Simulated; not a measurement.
The relaxed structure here is a generated cell of Ru: the first start was made by placing the elements on the sites of a structure type, and the end was not matched to a known phase here, so it may be hypothetical. Known forms of Ru include space group No. 194.

The end point of a relaxation of Ru. Space group R-3m (No. 166), AFLOW prototype A_hR3_166_ac (C19, as in Sm). Level of theory: PBEsol (plane waves to 420 eV, PAW, scalar-relativistic).

```cif
data_Ru3
_chemical_formula_sum 'Ru3'
_space_group_name_H-M_alt 'P 1'
_space_group_IT_number 1
_cell_length_a 6.59143
_cell_length_b 6.59143
_cell_length_c 6.59143
_cell_angle_alpha 23.527
_cell_angle_beta 23.527
_cell_angle_gamma 23.527
loop_
_space_group_symop_operation_xyz
  'x, y, z'
loop_
_atom_site_label
_atom_site_type_symbol
_atom_site_fract_x
_atom_site_fract_y
_atom_site_fract_z
_atom_site_occupancy
Ru1 Ru 0.00000 0.00000 0.00000 1
Ru2 Ru 0.22067 0.22067 0.22067 1
Ru3 Ru 0.77933 0.77933 0.77933 1
```

```yaml
volume_per_atom: 13.36 Å³
density: 12.56 g/cm³
band_gap: zero (metallic)
Density of states at the Fermi level: about 0.80 states/eV/atom (0.05 eV Fermi–Dirac broadening, 20×20×20 k-mesh)
shortest_distances: Ru–Ru 2.59 Å
k-mesh: 20×20×20
```

No spin polarisation in the result.

The run could not lose the symmetry of its start: the end is stationary, and may be a saddle point rather than a minimum.
